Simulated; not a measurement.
Input file for the program:

Input:
```yaml
crystal:
  lattice:
    - [0.0, 1.7978821153, 1.7978821153]
    - [1.7978821153, 0.0, 1.7978821153]
    - [1.7978821153, 1.7978821153, 0.0]
  atoms:
    - { symbol: B, position: [0.0, 0.0, 0.0] }
    - { symbol: N, position: [0.25, 0.25, 0.25] }
kpoints:
  mp_grid: { grid: [10, 10, 10] }
  band_path:
    path:
      - [[0.0, 0.0, 0.0], [0.5, 0.0, 0.5], [0.625, 0.25, 0.625]]  # Γ-X-U
      - [[0.375, 0.375, 0.75], [0.0, 0.0, 0.0], [0.5, 0.5, 0.5], [0.5, 0.25, 0.75], [0.5, 0.0, 0.5]]  # K-Γ-L-W-X
      - [[0.0, 0.0, 0.0], [0.0, 0.5, 0.5]]
    npoints: 5
hamiltonian:
  xc: hse06
  pseudopotentials: { paw: { folder: ./paw }, kind: paw }
scf:
  n_extra_bands: 8
  occupations: { method: fixed }
checkpoint: { write: static.run }
output:
  forces: true
  stress: true
  eigenvalues: true
  dos:
    e_range: [-15.0, 12.0]
    de: 0.05
    projected: { site_lists: { cell: [B, N] } }
```

Output (shortened):

```
WARN output.stress: scf.convergence.dr2_threshold = 1e-7 eV (the SCF's general default) is looser than the 2e-10 eV advised for a printed stress (1e-10 eV for …
WARN output.stress: scf.exx.energy_threshold = 1e-6 eV is looser than the 2e-8 eV advised for a stress under a hybrid functional (1e-8 eV for each atom of the …
Pseudopotential: B, paw, valence charge 3
Pseudopotential: N, paw, valence charge 5
Functional definition: HSE06
davidson cushion auto → on  (no smearing: the cushion is to keep the highest requested band from converging to the state above it …
Crystal: 2 atoms, lattice volume = 11.623 Å³
Basis set: ecut = 420 eV, 259 PW (Γ), exchange–correlation on 36×36×36 points (8 copies of the dense FFT grid, shifted against one another)
Bands: 12, of which v1, the nominal top of the filled ones, is band 4 counted from 1 (3 counted from 0)
Symmetry: 24 space group operations
Space group: F-43m (ITA 216), of the structure as read, at distance tolerance 2.3e-5 Å
k-points: 47 of 1000 (time reversal used)
SCF iter   1: F=—  HF=-542.947203 eV  |F-HF|=—  |Δ(HF+E_count)|=         —  Δρ=1.49e-1  dr2=2.07e0  ethr=1.00e-1  ⟨swp⟩=4.1  Hψ=2079  notcnv=0
preconditioner: auto → none
SCF iter   2: F=—  HF=-542.326232 eV  |F-HF|=—  |Δ(HF+E_count)|=   6.21e-1  Δρ=6.42e-2  dr2=2.60e-1  ethr=2.59e-2  ⟨swp⟩=2.0  Hψ=1318  notcnv=0  defer=1
SCF iter   3: F=—  HF=-542.275373 eV  |F-HF|=—  |Δ(HF+E_count)|=   5.09e-2  Δρ=2.30e-2  dr2=3.64e-2  ethr=3.25e-3  ⟨swp⟩=2.0  Hψ=1317  notcnv=0
iter 4 solved again at ethr=4.94e-6 eV; its pass at ethr=4.55e-4 eV (dr2=3.95e-4 eV) is discarded
SCF iter   4: F=-542.272619 eV  HF=-542.272507 eV  |F-HF|=1.12e-4  |Δ(HF+E_count)|=   2.87e-3  Δρ=3.06e-3  dr2=3.81e-4  ethr=4.94e-6  ⟨swp⟩=2.2  Hψ=2651  notcnv=0
SCF 1 stopped early in 4 iterations: F = -542.272619 eV  dr2 = 3.81e-4
Crystal: 2 atoms, lattice volume = 11.623 Å³
Exchange kernel: α = 0.2500, screened, ω = 0.2079 Å⁻¹, Wigner–Seitz truncation, v(0) = 1046.8096 eV·Å³, q-mesh 10×10×10, nearest image of the exchange …
Frozen-core exchange: fock
SCF iter   1: F=—  HF=-542.461165 eV  |F-HF|=—  |Δ(HF+E_count)|=         —  Δρ=1.19e-2  dr2=7.68e-3  ethr=4.76e-5  ⟨swp⟩=4.1  Hψ=2277  notcnv=0
preconditioner: auto → none
SCF iter   2: F=—  HF=-542.458557 eV  |F-HF|=—  |Δ(HF+E_count)|=   2.61e-3  Δρ=5.64e-3  dr2=1.35e-3  ethr=4.76e-5  ⟨swp⟩=2.4  Hψ=1337  notcnv=0
SCF iter   3: F=—  HF=-542.459994 eV  |F-HF|=—  |Δ(HF+E_count)|=   1.44e-3  Δρ=9.55e-4  dr2=5.74e-5  ethr=1.54e-5  ⟨swp⟩=2.0  Hψ=1316  notcnv=0
SCF iter   4: F=-542.459974 eV  HF=-542.459974 eV  |F-HF|=5.76e-8  |Δ(HF+E_count)|=   2.01e-5  Δρ=6.46e-5  dr2=1.17e-6  ethr=6.46e-7  ⟨swp⟩=2.8  Hψ=1371  notcnv=0
SCF 2 stopped early in 4 iterations: F = -542.459974 eV  dr2 = 1.17e-6
hybrid outer 1: dexx = +2.007e-3 eV, tail = 6.74e-6 eV
Crystal: 2 atoms, lattice volume = 11.623 Å³
Exchange kernel: α = 0.2500, screened, ω = 0.2079 Å⁻¹, Wigner–Seitz truncation, v(0) = 1046.8096 eV·Å³, q-mesh 10×10×10, nearest image of the exchange …
Frozen-core exchange: fock
SCF iter   1: F=—  HF=-542.459997 eV  |F-HF|=—  |Δ(HF+E_count)|=         —  Δρ=6.64e-5  dr2=3.33e-7  ethr=4.22e-7  ⟨swp⟩=2.1  Hψ=1321  notcnv=0
preconditioner: auto → none
SCF iter   2: F=-542.459997 eV  HF=-542.459997 eV  |F-HF|=3.65e-9  |Δ(HF+E_count)|=   5.39e-8  Δρ=1.13e-5  dr2=9.33e-9  ethr=3.45e-9  ⟨swp⟩=3.0  Hψ=1503  notcnv=0
SCF 3 converged in 2 iterations: F = -542.459997 eV  dr2 = 9.33e-9
  Residual-converged pass: ⟨swp⟩=3.0  Hψ=1037  notcnv=0  max |occ|·‖R‖ = 2.4e-6 eV (tolerance 2.4e-6 eV)  dr2=9.33e-9  dr2_onsite=1.74e-9  max |Δocc| = 0.0e0
hybrid outer 2: dexx = +7.104e-8 eV, tail = 2.34e-8 eV, Δε = 1.70e-3 eV (about 1.22e-4 eV left of the loop's levels)
NSCF: frozen V_eff on 38 k-points
hybrid SCF converged: 2 outer / 6 inner (+4 warm-up), last move |dexx| = 7.10e-8 eV, tail = 2.34e-8 eV
Stability not checked (fock_operator)
Free energy (F): -542.459997 eV
Frozen-core exchange: fock
Harris-Foulkes:  -542.459997 eV  (|F-HF|=3.65e-9)
Internal energy: -542.459997 eV  (E = F + TS)
E sigma→0 (E₀):  -542.459997 eV
Fermi energy:    10.561438 eV
--- Per-component energies (eV) ---
  E_band       = 15.062046
  E_kinetic    = 184.551566
  E_local      = -156.297759  (includes V_loc(G=0)·N_el)
  E_nonlocal   = 41.367825
  E_hartree    = 48.587280
  E_xc         = -75.674397
  E_vxc        = -92.679884  (∫ρ·V_xc dr)
  E_exx        = -19.635914  (= α·E_x^exact, valence–valence)
  E_paw        = -205.022964  (= ΣΔE_a)
  E_vpaw       = -19.783504  (= ΣTr[D̂ρ^β])
  E_aug_tail   = 0.000921  (compensation charges beyond the density's cutoff)
  E_ewald      = -360.301851
  E_core_change = -0.034703  (= ΣΔE_core)
  E_smearing   =  0.000000  (= −TS)
  E_closure    = 0.000000  (closes the sum)
  Σ components = -542.459997   (vs F -542.459997, Δ=1.14e-13)
  [band-id]    e_kinetic+e_local+e_nonlocal+2·e_hartree+e_vxc+2·e_exx+e_vpaw+e_augmentation_tail = 15.061897   (vs E_band 15.062046, Δ=-1.48e-4)
--- Forces (eV/Å), atoms counted from 1 ---
  atom   1  B      0.00000000     0.00000000     0.00000000
  atom   2  N      0.00000000     0.00000000     0.00000000
  max |Σ_I F_I| component: 6.29e-16 eV/Å
--- Stress (GPa, compression-positive) ---
       -0.040456       0.000000       0.000000
        0.000000      -0.040456       0.000000
        0.000000       0.000000      -0.040456
  P = ⅓ Tr σ = -0.0405 GPa (-0.405 kbar)
--- Band table (eV; the first three rows and the last of 47) ---
  k-point 0: bands = ["-11.7274", "10.5614", "10.5614", "10.5614", "21.2081", "21.2081", "21.2081", "22.9452", "37.5499", "40.4811", "40.4811", "41.0594"]
  k-point 1: bands = ["-11.4620", "9.1823", "10.2871", "10.2871", "21.4896", "21.6276", "21.6276", "23.8107", "37.1752", "37.7445", "37.7445", "40.8461"]
  k-point 2: bands = ["-10.6805", "6.1919", "9.6628", "9.6628", "21.8901", "22.4923", "22.4923", "25.6119", "36.2245", "36.2245", "36.3880", "40.9020"]
  k-point 46: bands = ["-5.3198", "1.8131", "3.3125", "3.6113", "20.9879", "25.5266", "27.0163", "29.0052", "32.6639", "38.9764", "42.7175", "46.4448"]
```

Cost: around 2.6 core-minutes (rough) on shared cores.

The cell was relaxed with HSE06 under the symmetry of its start.

Potentials: the earlier of the program's two PAW sets. The files were generated under PBE; for other functionals the program regenerates the frozen cores, and for LDA and PBEsol the local potential too.

The program is a plane-wave DFT code.
